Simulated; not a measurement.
A starting guess for Cl:

```
CELL_PARAMETERS angstrom
      3.12000    -2.24000     0.00000
      3.12000     2.24000     0.00000
      0.00000     0.00000     8.26000
ATOMIC_POSITIONS crystal
  Cl 0.63000 0.37000 0.40000
  Cl 0.87000 0.13000 0.90000
  Cl 0.13000 0.87000 0.10000
  Cl 0.37000 0.63000 0.60000
```

What pressure and largest force component does PBEsol (plane waves, PAW) find here?

-1.0 GPa and 0.22 eV/Å.

Cell and atoms are relaxed under the start's symmetry. What changes?

The volume shrinks by 7.1 % and the energy changes by -28 meV/atom; space group Cmce. Structure at the end of this first relaxation, on a coarse k-mesh:
```
CELL_PARAMETERS angstrom
      3.45444    -1.94115     0.00000
      3.45444     1.94115     0.00000
      0.00000     0.00000     7.99909
ATOMIC_POSITIONS crystal
  Cl 0.62675 0.37325 0.38874
  Cl 0.87325 0.12675 0.88874
  Cl 0.12675 0.87325 0.11126
  Cl 0.37325 0.62675 0.61126
```

Symmetry was held in the PBEsol relaxation. The substance is a gas or liquid at ambient conditions; this is its low-temperature solid. A crystal of weakly bound units computed without a dispersion correction: the cell and the soft elastic constants depend strongly on that.

Potentials: the earlier of the program's two PAW sets. The files were generated under PBE; for other functionals the program regenerates the frozen cores, and for LDA and PBEsol the local potential too.
